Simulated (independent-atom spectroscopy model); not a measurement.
# Angle-resolved photoemission from 7.4 nm Al on SrTiO₃

Model calculation of the angle-resolved photoelectron peak ratio of a uniform film on a substrate, with effective attenuation lengths from TPP-2M inelastic mean free paths (nominal band gaps) corrected for elastic scattering by the single-scattering albedo, Dirac-Hartree-Slater cross sections, magic-angle geometry in the dipole approximation. Angles are from the surface normal. Film Al (2.51 g/cm³) on SrTiO₃ (5.12 g/cm³), photon energy 1253.6 eV, peaks Al 2s (film) and O 1s (substrate).

Attenuation lengths: 2.41 nm for the film peak in the film, 1.64 nm for the substrate peak in the film and 1.25 nm in the substrate.

The ratio is R = R∞·[1 − exp(−d/(L_f cos θ))]/exp(−d/(L_s cos θ)), with L_f and L_s the first two lengths and R∞ = 0.5156 the ratio of the bulk signals, which holds the third.

```
emission angle (°)  film/substrate ratio
                 0                  44.6
                10                  47.9
                20                  60.0
                30                  91.2
                40                   182
                45                   298
```
